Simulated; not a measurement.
Profile along the La–N line in LaN (rock salt)

LaN (rock salt), conventional cell a = 5.310 Å, b = 5.310 Å, c = 5.310 Å, α = 90.00°, β = 90.00°, γ = 90.00°. The calculation uses the primitive cell of 2 atoms, to which meshes and values per cell refer.

Fields along a shortest La–N line of a {110} plane (2.66 Å), from La to N, interpolated on the slice's grid (step about 0.2 Å). These are PBE (plane waves to 420 eV, PAW, scalar-relativistic) values and carry that method's errors. k mesh 15×15×15. Near the nuclei the fields are pseudised (PAW); where an atom keeps semicore shells as valence, they peak there. At this level the bands of LaN touch or barely overlap. LaN is run without spin polarisation. LaN was relaxed with its symmetry unable to fall. The relaxation of LaN began in P3_121 and ended in this group.

| distance from La (Å) | valence electron density (e/Å³) | electron localisation function |
|---|---|---|
| 0.00 | 1.36 | x |
| 0.13 | 1.37 | x |
| 0.27 | 1.44 | x |
| 0.40 | 1.55 | x |
| 0.53 | 1.65 | 0.63 |
| 0.67 | 1.60 | 0.78 |
| 0.80 | 1.35 | 0.83 |
| 0.93 | 0.98 | 0.80 |
| 1.06 | 0.65 | 0.62 |
| 1.20 | 0.42 | 0.35 |
| 1.33 | 0.31 | 0.18 |
| 1.46 | 0.30 | 0.20 |
| 1.60 | 0.35 | 0.40 |
| 1.73 | 0.50 | 0.63 |
| 1.86 | 0.77 | 0.78 |
| 2.00 | 1.24 | 0.82 |
| 2.13 | 1.98 | 0.79 |
| 2.26 | 2.85 | x |
| 2.39 | 3.44 | x |
| 2.53 | 3.54 | x |
| 2.66 | 3.49 | x |

x: too close to a nucleus for the ELF to mean much.

Density on the La–N line (2.66 Å) at its density minimum, 1.4 Å from La: 0.29 e/Å³. ELF at that point: 0.2.
